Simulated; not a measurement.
BeAlNO:
```cif
data_AlBeNO
_chemical_formula_sum 'Al1 Be1 O1 N1'
_space_group_name_H-M_alt 'P 1'
_space_group_IT_number 1
_cell_length_a 3.00177
_cell_length_b 3.00177
_cell_length_c 4.68585
_cell_angle_alpha 90.000
_cell_angle_beta 90.000
_cell_angle_gamma 120.000
loop_
_space_group_symop_operation_xyz
  'x, y, z'
loop_
_atom_site_label
_atom_site_type_symbol
_atom_site_fract_x
_atom_site_fract_y
_atom_site_fract_z
_atom_site_occupancy
Al1 Al 0.33333 0.66667 0.51151 1
Be1 Be 0.66667 0.33333 0.99044 1
O1 O 0.33333 0.66667 0.11384 1
N1 N 0.66667 0.33333 0.63419 1
```

Relaxed with PBE.

Q: Which orbitals make up the states near the band edges in DFT-PBE with PAW potentials?

A: Top 1 eV of the valence band: N 2p 78 %, O 2p 13 %, Al 3p 6 %. Bottom 1 eV of the conduction band: Be 2s 31 %, O 2s 18 %, Al 3p 13 %, N 2s 13 %, Al 3s 9 %, N 2p 7 %. Projections are on Löwdin-orthogonalised atomic valence shells; empty p or d shells of many metals are not among them.

Q: Tabulate the density of states.

A: States/eV per cell of 4 atoms, in 0.25 eV bins, energy from the valence-band maximum.

```
E (eV)  total  O 2p  N 2p  Al 3p
------  -----  ----  ----  -----
-7.85    0.00  0.00  0.00   0.00
-7.60    0.00  0.00  0.00   0.00
-7.35    0.00  0.00  0.00   0.00
-7.10    0.00  0.00  0.00   0.00
-6.85    0.00  0.00  0.00   0.00
-6.60    0.00  0.00  0.00   0.00
-6.35    0.00  0.00  0.00   0.00
-6.10    0.04  0.02  0.01   0.01
-5.85    0.40  0.18  0.11   0.05
-5.60    1.44  0.70  0.37   0.15
-5.35    2.45  1.27  0.57   0.27
-5.10    3.42  1.84  0.76   0.33
-4.85    1.81  0.96  0.42   0.13
-4.60    1.57  0.84  0.36   0.10
-4.35    2.21  1.32  0.42   0.14
-4.10    1.26  0.82  0.20   0.06
-3.85    1.77  1.15  0.31   0.11
-3.60    1.52  0.94  0.33   0.10
-3.35    1.81  1.05  0.46   0.12
-3.10    2.68  1.66  0.65   0.16
-2.85    2.97  1.85  0.75   0.19
-2.60    2.39  1.44  0.66   0.14
-2.35    2.04  1.20  0.61   0.10
-2.10    1.89  1.01  0.67   0.08
-1.85    1.43  0.30  0.92   0.09
-1.60    2.66  0.60  1.73   0.16
-1.35    3.02  0.69  2.01   0.15
-1.10    3.34  0.75  2.27   0.17
-0.85    2.39  0.41  1.73   0.17
-0.60    1.65  0.20  1.29   0.11
-0.35    1.13  0.08  0.97   0.06
-0.10    0.71  0.03  0.64   0.02
0.15     0.00  0.00  0.00   0.00
0.40     0.00  0.00  0.00   0.00
0.65     0.00  0.00  0.00   0.00
0.90     0.00  0.00  0.00   0.00
1.15     0.00  0.00  0.00   0.00
1.40     0.00  0.00  0.00   0.00
1.65     0.00  0.00  0.00   0.00
1.90     0.00  0.00  0.00   0.00
2.15     0.00  0.00  0.00   0.00
2.40     0.00  0.00  0.00   0.00
2.65     0.00  0.00  0.00   0.00
2.90     0.00  0.00  0.00   0.00
3.15     0.00  0.00  0.00   0.00
3.40     0.00  0.00  0.00   0.00
3.65     0.00  0.00  0.00   0.00
3.90     0.00  0.00  0.00   0.00
4.15     0.00  0.00  0.00   0.00
4.40     0.00  0.00  0.00   0.00
4.65     0.04  0.00  0.00   0.00
4.90     0.07  0.00  0.00   0.01
5.15     0.11  0.00  0.01   0.02
5.40     0.15  0.01  0.01   0.03
5.65     0.35  0.02  0.03   0.11
5.90     0.89  0.04  0.07   0.34
6.15     1.50  0.08  0.15   0.60
6.40     1.73  0.09  0.16   0.72
6.65     1.74  0.09  0.16   0.74
6.90     1.13  0.06  0.12   0.50
7.15     0.63  0.03  0.05   0.26
7.40     0.61  0.02  0.03   0.19
7.65     0.72  0.02  0.03   0.20
7.90     0.87  0.03  0.04   0.23
8.15     1.14  0.04  0.05   0.30
8.40     1.61  0.06  0.08   0.44
8.65     1.43  0.05  0.08   0.39
8.90     0.78  0.03  0.05   0.20
9.15     0.72  0.03  0.04   0.16
```

Space group P3m1. The start of the workflow was typed in or built on a structure type; neither database checked (COD, Materials Project) lists it. Whether it is the stable phase at ambient conditions was not checked. The cell was relaxed with PBE under the symmetry of its start; its stability against distortions is not shown here.

Potentials: the earlier of the program's two PAW sets.
